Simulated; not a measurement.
```
CELL_PARAMETERS angstrom
      0.00000     2.68829     2.68829
      2.68829     0.00000     2.68829
      2.68829     2.68829     0.00000
ATOMIC_POSITIONS crystal
  O  0.75000 0.75000 0.75000
  Sn 0.00000 0.00000 0.00000
```

Give the reciprocal lattice vectors (with 2π) and the volume of the Brillouin zone.

rows in 1/Å:
```
-1.1686   1.1686   1.1686
 1.1686  -1.1686   1.1686
 1.1686   1.1686  -1.1686
```

Zone volume 6.384 Å⁻³.

How many irreducible k-points remain of a Γ-centred 12×12×12 mesh, with time reversal?

72 of 1728.

The structure was relaxed: PBEsol, not spin-polarised, no dispersion term. These elements were put into this structure type; it need not be a real phase. Analysis: spglib and pymatgen, 0.01 Å.
